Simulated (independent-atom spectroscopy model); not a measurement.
# X-ray reflectivity of Ag / Sn / Si

Model calculation of the specular X-ray reflectivity by Parratt recursion with Névot-Croce roughness and Henke factors; no beam divergence or background; θ is the grazing angle of incidence, not 2θ. Photon energy 8047.8 eV; layers from the top.

| layer | density (g/cm³) | thickness (nm) | roughness of its top (nm) |
| --- | --- | --- | --- |
| Ag | 10.03 | 54 | 0.65 |
| Sn | 6.76 | 13 | 0.3 |
| Si | 2.33 | substrate | 0.16 |

(θ (°), log₁₀ R): (0.060, -0.01), (0.070, -0.01), (0.080, -0.02), (0.090, -0.02), (0.100, -0.02), (0.110, -0.02), (0.120, -0.02), (0.130, -0.03), (0.140, -0.03), (0.150, -0.03), (0.160, -0.03), (0.170, -0.03), (0.180, -0.04), (0.190, -0.04), (0.200, -0.04), (0.210, -0.05), (0.220, -0.05), (0.230, -0.05), (0.240, -0.05), (0.250, -0.06), (0.260, -0.06), (0.270, -0.07), (0.280, -0.07), (0.290, -0.07), (0.300, -0.08), (0.310, -0.08), (0.320, -0.09), (0.330, -0.10), (0.340, -0.10), (0.350, -0.11), (0.360, -0.12), (0.370, -0.14), (0.380, -0.15), (0.390, -0.17), (0.400, -0.20), (0.410, -0.23), (0.420, -0.29), (0.430, -0.38), (0.440, -0.48), (0.450, -0.60), (0.460, -0.71), (0.470, -0.78), (0.480, -0.86), (0.490, -1.00), (0.500, -1.05), (0.510, -1.05), (0.520, -1.12), (0.530, -1.27), (0.540, -1.35), (0.550, -1.32), (0.560, -1.33), (0.570, -1.42), (0.580, -1.54), (0.590, -1.59), (0.600, -1.60), (0.610, -1.61), (0.620, -1.65), (0.630, -1.69), (0.640, -1.75), (0.650, -1.84)

The reflectivity stays below one half from 0.43° on. Away from its ends the grid shows 1 minimum deeper than 0.02 in log₁₀ R, and log₁₀ R is -1.8 at 0.65°.
